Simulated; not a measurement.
TeO2:
```yaml
crystal:
  lattice:
    - [4.29518, 0.00000, 0.00000]
    - [0.00000, 4.94037, 0.00000]
    - [0.00000, 0.00000, 8.56497]
  atoms:
    - { symbol: Te, position: [0.36278, 0.02828, 0.60159] }
    - { symbol: Te, position: [0.13722, 0.97172, 0.10159] }
    - { symbol: Te, position: [0.86278, 0.47172, 0.39841] }
    - { symbol: Te, position: [0.63722, 0.52828, 0.89841] }
    - { symbol: O, position: [0.77801, 0.14046, 0.54006] }
    - { symbol: O, position: [0.72199, 0.85954, 0.04006] }
    - { symbol: O, position: [0.27801, 0.35954, 0.45994] }
    - { symbol: O, position: [0.22199, 0.64046, 0.95994] }
    - { symbol: O, position: [0.18055, 0.77099, 0.28528] }
    - { symbol: O, position: [0.31945, 0.22901, 0.78528] }
    - { symbol: O, position: [0.68055, 0.72901, 0.71472] }
    - { symbol: O, position: [0.81945, 0.27099, 0.21472] }
```

Relaxed with PBEsol. Special points in fractions of this cell's reciprocal vectors: Γ (0.000, 0.000, 0.000); X (0.500, 0.000, 0.000); S (0.500, 0.500, 0.000); Y (0.000, 0.500, 0.000); Z (0.000, 0.000, 0.500); U (0.500, 0.000, 0.500); R (0.500, 0.500, 0.500); T (0.000, 0.500, 0.500).

### Question
List the band energies nearest the valence-band maximum at these points for DFT-PBEsol with spin–orbit coupling with PAW potentials.

### Answer
In eV from the valence-band maximum; about four levels below and three above (degenerate sets whole), none deeper than 8.9 eV; points with the same levels are listed once.

```csv
k,below,above
Γ,-0.44 -0.44 -0.06 -0.06,3.61 3.61 4.07 4.07
X,-0.22 -0.22 -0.21 -0.21,3.36 3.36 3.50 3.50
S,-0.41 -0.41 -0.41 -0.41,3.35 3.35 3.35 3.35
Y,-0.43 -0.43 -0.42 -0.42,3.50 3.50 3.88 3.88
Z,-0.19 -0.19 -0.17 -0.17,3.30 3.30 3.34 3.34
U,-0.32 -0.32 -0.32 -0.32,3.58 3.58 3.58 3.58
R,-0.51 -0.51 -0.50 -0.50 -0.50 -0.50,3.55 3.55 3.64 3.64
T,-0.54 -0.54 -0.54 -0.54,3.81 3.81 3.81 3.81
```

Space group P2_12_12_1. The workflow started from a Materials Project entry (that database holds measured and hypothetical structures alike); the Crystallography Open Database files this formula in space group No. 19, but the cells were not matched. Whether it is the stable phase at ambient conditions was not checked. The cell was relaxed with PBEsol under the symmetry of its start; whether a distortion lowers the energy is not shown.

Potentials: the earlier of the program's two PAW sets. The files were generated under PBE; for other functionals the program regenerates the frozen cores, and for LDA and PBEsol the local potential too.
